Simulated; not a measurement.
TiSiB:
```xyz
6
Lattice="1.6376 -6.5762 0.0000 1.6376 6.5762 0.0000 0.0000 0.0000 3.0508" Properties=species:S:1:pos:R:3 pbc="T T T"
Si     1.6376    -2.6494     0.7627
Si     1.6376     2.6494     2.2881
B      1.6376     0.4191     2.2881
B      1.6376    -0.4191     0.7627
Ti     1.6376     5.3474     2.2881
Ti     1.6376    -5.3474     0.7627
```

Relaxed with PBEsol.

### Question
Decompose the optical modes at the zone centre into irreducible representations, and say which are infrared and Raman allowed.

### Answer
Point group mmm: Γ_opt = 3Ag + 3B1g + 2B1u + 2B2u + 3B3g + 2B3u. Infrared: B1u, B2u, B3u. Raman: Ag, B1g, B3g.

### Question
Assign frequencies (DFPT, PBEsol in a plane-wave PAW code).

### Answer
B1u 230, B3g 256, B3u 257, B1g 282, B3g 316, B1g 342, Ag 349, B2u 351, Ag 363, B1u 475, B2u 491, B1g 543, B3u 561, Ag 651, B3g 874 cm⁻¹.

Subscripts of B labels follow the axes of the standard setting.

Space group Cmcm. The start of the workflow was typed in or built on a structure type; neither database checked (COD, Materials Project) lists it. Its standing as an ambient phase is unchecked. Symmetry was held in the PBEsol relaxation; its stability against distortions is not shown here. No spin polarisation was allowed. As this level gives no gap, phonon frequencies hold no LO–TO term and depend on the k-mesh and smearing (Fermi–Dirac, 0.1 eV here).

Potentials: the earlier of the program's two PAW sets. The files were generated under PBE; for other functionals the program regenerates the frozen cores, and for LDA and PBEsol the local potential too.
